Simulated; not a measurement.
Input:

ZnS:
```cif
data_SZn
_chemical_formula_sum 'Zn1 S1'
_space_group_name_H-M_alt 'P 1'
_space_group_IT_number 1
_cell_length_a 3.51160
_cell_length_b 3.51160
_cell_length_c 3.51160
_cell_angle_alpha 60.000
_cell_angle_beta 60.000
_cell_angle_gamma 60.000
loop_
_space_group_symop_operation_xyz
  'x, y, z'
loop_
_atom_site_label
_atom_site_type_symbol
_atom_site_fract_x
_atom_site_fract_y
_atom_site_fract_z
_atom_site_occupancy
Zn1 Zn 0.00000 0.00000 0.00000 1
S1 S 0.50000 0.50000 0.50000 1
```

This is the LDA-relaxed structure.

**Question.** All from the unnamed program at the LDA level (PAW), unless another level is named. Predict the electronic character.

**Answer.** metallic (no gap).

**Question.** What about the density of states at the Fermi level?

**Answer.** 0.17 states/eV per atom (mean over ±0.08 eV).

**Question.** Give the formation energy from the elements (no fitted shifts).

**Answer.** -55 kJ/mol-atom.

Space group Fm-3m (rock salt). This is a known high-pressure phase of the composition, computed here at zero pressure and temperature. The LDA relaxation kept the symmetry of its start; of distortions, only those at the zone centre were tested. The references are the lowest solids computed at this level, not always the standard phases.

Potentials: the earlier of the program's two PAW sets. The files were generated under PBE; for other functionals the program regenerates the frozen cores, and for LDA and PBEsol the local potential too.
